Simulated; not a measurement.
Given:

GaSb:
Space group P6₃/mmc (No. 194); a = 3.9657 Å, b = 3.9657 Å, c = 7.0007 Å, α = 90.00°, β = 90.00°, γ = 120.00°

| atom | site | symmetry | x | y | z |
|---|---|---|---|---|---|
| Ga | 2a | -3m. | 0.0000 | 0.0000 | 0.0000 |
| Sb | 2c | -6m2 | 0.3333 | 0.6667 | 0.2500 |

This is the r²SCAN-relaxed structure.

**Question.** All from r²SCAN in a plane-wave PAW code, unless another level is named. Predict the electronic character.

**Answer.** metallic (no gap).

**Question.** Next, the formation energy from the elements (no fitted shifts)?

**Answer.** 0.090 eV/atom.

**Question.** Predict the density of states at the Fermi level.

**Answer.** 0.52 states/eV per atom (mean over ±0.08 eV).

**Question.** And the gap with spin–orbit coupling?

**Answer.** none (metallic).

Space group P6_3/mmc (NiAs type). The start of the workflow was typed in or built on a structure type; neither database checked (COD, Materials Project) lists it. It is not the phase usual at ambient conditions (space group No. 216). Symmetry was held in the r²SCAN relaxation; its stability against distortions is not shown here. The references are the lowest solids computed at this level, not always the standard phases. Spin–orbit coupling is left out wherever it is not named.

Potentials: the earlier of the program's two PAW sets. The files were generated under PBE; for other functionals the program regenerates the frozen cores, and for LDA and PBEsol the local potential too.
